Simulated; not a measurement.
AlGaN2:
```cif
data_AlGaN2
_chemical_formula_sum 'Al1 Ga1 N2'
_space_group_name_H-M_alt 'P3m1'
_space_group_IT_number 156
_space_group_name_Hall 'P 3 -2"'
_cell_length_a 3.14342
_cell_length_b 3.14342
_cell_length_c 5.09288
_cell_angle_alpha 90.000
_cell_angle_beta 90.000
_cell_angle_gamma 120.000
loop_
_atom_site_label
_atom_site_type_symbol
_atom_site_symmetry_multiplicity
_atom_site_Wyckoff_symbol
_atom_site_fract_x
_atom_site_fract_y
_atom_site_fract_z
_atom_site_occupancy
Al1 Al 1 a 0.00000 0.00000 0.99930 1
Ga1 Ga 1 c 0.66667 0.33333 0.49730 1
N1 N 1 c 0.66667 0.33333 0.11220 1
N2 N 1 a 0.00000 0.00000 0.62759 1
```

This is the r²SCAN-relaxed structure.

**Question.** All from plane-wave PAW r²SCAN, unless another level is named. Predict the Bader charges.

**Answer.** Al +2.48, Ga +1.65, N -2.27 to -1.87 e.

The first step of the workflow began from a Materials Project structure, measured or hypothetical; the Crystallography Open Database copy checked does not list it. With Al and Ga taken as one species the cell has the higher symmetry P6_3mc, so it may be an ordered model of a mixed-site phase. Its standing as an ambient phase is unchecked. The cell was relaxed with r²SCAN under the symmetry of its start; its stability against distortions is not shown here.

Potentials: the later of the program's two PAW sets.
